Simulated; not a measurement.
input.yaml:

```yaml
crystal:
  lattice:
    - [-1.7902189374, 2.5494714527, 5.3706503254]
    - [1.7902189374, -2.5494714527, 5.3706503254]
    - [1.7902189374, 2.5494714527, -5.3706503254]
  atoms:
    - { symbol: Ra, position: [0.0, 0.0, 0.0] }
    - { symbol: Al, position: [0.64667, 0.64667, 0.0] }
    - { symbol: Al, position: [0.35333, 0.35333, 0.0] }
basis:
  ecutwfc: 600
  ecutrho_ratio: 5
kpoints:
  mp_grid: { grid: [6, 6, 6] }
hamiltonian:
  xc: pbesol
scf:
  occupations: { method: gaussian, width: 0.05 }
output:
  forces: true
  stress: true
  eigenvalues: true
```

The structure was built from a prototype; whether the compound forms in it isn't claimed.

Task: What will the run give?

Result: Pressure -1.6 GPa, gap on the mesh zero (metallic), largest force component 0.485 eV/Å (PBEsol, scalar-relativistic).

What the program printed, in part:

```
Pseudopotentials: kind: paw
Pseudopotential: Ra, paw, valence charge 20, recommended cutoff 540 eV (normal), Ra.paw
Pseudopotential: Al, paw, valence charge 3, recommended cutoff 420 eV (normal), Al.paw
Crystal: 3 atoms, lattice volume = 98.049 Å³
Basis set: ecut = 600 eV, 3281 PW (Γ), FFT grids on a1+a3, a2+a3, a3, exchange–correlation on 96×64×120 points (8 copies of the dense FFT grid, shifted against one another)
Bands: 17, of which v1, the nominal top of the filled ones, is band 13 counted from 1 (12 counted from 0)
Symmetry: 8 space group operations
Space group: Immm (ITA 71), of the structure as read, at distance tolerance 4.6e-5 Å
k-points: 46 of 216
Initial density: superposition of atomic densities (chi_scale 0.1, normalization cell, long waves kept (reshape's long-wave potential 0.00 eV rms))
Initial wavefunctions: pseudopotential atomic-orbital guess
Functional: x = pbesol(κ = 0.804, μ = 0.12346), c = pbesol(β = 0.046)
```

```
SCF iter   1: F=—  HF=-16233.366274 eV  |F-HF|=—  |Δ(HF+E_count)|=         —  Δρ=1.77e-2  dr2=1.05e0
SCF iter   2: F=—  HF=-16233.114189 eV  |F-HF|=—  |Δ(HF+E_count)|=   2.52e-1  Δρ=8.10e-3  dr2=1.50e-1
SCF iter   3: F=—  HF=-16233.072492 eV  |F-HF|=—  |Δ(HF+E_count)|=   4.17e-2  Δρ=2.41e-3  dr2=9.48e-3
SCF iter   4: F=—  HF=-16233.069352 eV  |F-HF|=—  |Δ(HF+E_count)|=   3.14e-3  Δρ=4.11e-4  dr2=3.62e-4
SCF iter   5: F=—  HF=-16233.069266 eV  |F-HF|=—  |Δ(HF+E_count)|=   8.58e-5  Δρ=1.08e-4  dr2=2.06e-5
SCF iter   6: F=—  HF=-16233.069239 eV  |F-HF|=—  |Δ(HF+E_count)|=   2.71e-5  Δρ=2.34e-5  dr2=9.28e-7
SCF iter   7: F=-16233.069239 eV  HF=-16233.069239 eV  |F-HF|=5.24e-10  |Δ(HF+E_count)|=   1.08e-7  Δρ=3.95e-6  dr2=1.50e-8
```

```
SCF 1 converged in 7 iterations: F = -16233.069239 eV  dr2 = 1.50e-8
SCF converged after 7 iterations
Free energy (F): -16233.069239 eV
E sigma→0 (E₀):  -16233.068911 eV
Entropy (-TS):   -0.000655 eV (-0.218 meV/atom)
Fermi energy:    7.405051 eV
--- Forces (eV/Å), atoms counted from 1 ---
  atom   1  Ra     0.00000000     0.00000000     0.00000000
  atom   2  Al     0.00000000     0.00000000     0.48461670
  atom   3  Al     0.00000000     0.00000000    -0.48461670
--- Stress (GPa, compression-positive) ---
       -0.358095       0.000000       0.000000
        0.000000       0.988222       0.000000
        0.000000       0.000000      -5.441067
  P = ⅓ Tr σ = -1.6036 GPa (-16.036 kbar)
--- Band table (eV; the first three rows and the last of 46) ---
  k-point 0: bands = ["-56.5275", "-56.5115", "-56.4910", "-56.4671", "-56.4665", "-22.6768", "-4.5999", "-4.5802", "-3.4652", "0.5776", "4.6945", "5.0467", "6.3855", "7.7696", "9.5421", "10.3350", "11.0880"]
  k-point 1: bands = ["-56.5264", "-56.5117", "-56.4912", "-56.4671", "-56.4665", "-22.6307", "-4.5668", "-4.5072", "-4.1869", "1.2635", "4.3455", "5.5237", "7.1386", "8.0414", "8.8397", "9.1296", "10.2926"]
  k-point 2: bands = ["-56.5244", "-56.5121", "-56.4916", "-56.4671", "-56.4664", "-22.5363", "-5.3024", "-4.4552", "-4.3208", "2.4399", "4.4494", "5.5806", "6.3689", "7.6201", "8.4964", "9.0970", "10.8183"]
  k-point 45: bands = ["-56.5275", "-56.5115", "-56.4910", "-56.4671", "-56.4665", "-22.6762", "-4.7271", "-4.5945", "-3.4684", "1.6751", "2.4932", "7.1676", "7.4691", "8.3518", "8.7122", "9.8241", "9.8893"]
```

For elements this heavy, spin–orbit coupling would shift levels and gaps; it isn't included here. The k-mesh is coarse, so small energy differences aren't converged.

Of two timed runs behind this (PBEsol single point; inputs of 3 atoms), the shorter needed 3 s of wall time and the longer 30 s, on 4 threads (processor not recorded). The program was a development build.
